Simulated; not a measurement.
Ti₂AlN:
```xyz
8
Lattice="2.9656 0.0000 0.0000 -1.4828 2.5682 0.0000 0.0000 0.0000 13.5214" Properties=species:S:1:pos:R:3 pbc="T T T"
Ti     0.0000     1.7122     1.1483
Ti     1.4828     0.8561    12.3731
Ti     1.4828     0.8561     7.9090
Ti     0.0000     1.7122     5.6124
Al     0.0000     1.7122    10.1411
Al     1.4828     0.8561     3.3804
N      0.0000     0.0000     0.0000
N      0.0000     0.0000     6.7607
```

Relaxed with PBEsol. Special points in fractions of this cell's reciprocal vectors: Γ (0.000, 0.000, 0.000); M (0.500, 0.000, 0.000); K (0.333, 0.333, 0.000); A (0.000, 0.000, 0.500); L (0.500, 0.000, 0.500); H (0.333, 0.333, 0.500).

Q: List the band energies nearest the Fermi level at these points for plane-wave PAW PBEsol.

A: In eV from the Fermi level; about four levels below and three above (degenerate sets whole), none deeper than 8.9 eV; points with the same levels are listed once.

| k | below | above |
|---|---|---|
| Γ | -4.48 -4.48 -4.47 -4.47 -3.21 -2.12 -0.53 | 0.01 0.43 0.43 |
| M | -2.06 -1.99 -1.19 -1.16 | 1.23 1.56 1.69 |
| K | -1.58 -1.58 -1.24 -1.24 -0.71 | 0.23 1.32 1.32 |
| A | -2.70 -2.70 -0.20 -0.20 | 0.44 0.44 0.44 0.44 |
| L | -2.01 -2.01 -1.17 -1.17 | 1.40 1.40 1.78 1.78 |
| H | -1.16 -1.16 -0.26 -0.26 | 1.12 1.12 2.03 2.03 |

Space group P6_3/mmc. The workflow started from a Materials Project entry (that database holds measured and hypothetical structures alike); the Crystallography Open Database copy checked does not list it. Its standing as an ambient phase is unchecked. The PBEsol relaxation kept the symmetry of its start; whether a distortion lowers the energy is not shown. No spin polarisation was allowed.

Potentials: the earlier of the program's two PAW sets. The files were generated under PBE; for other functionals the program regenerates the frozen cores, and for LDA and PBEsol the local potential too.
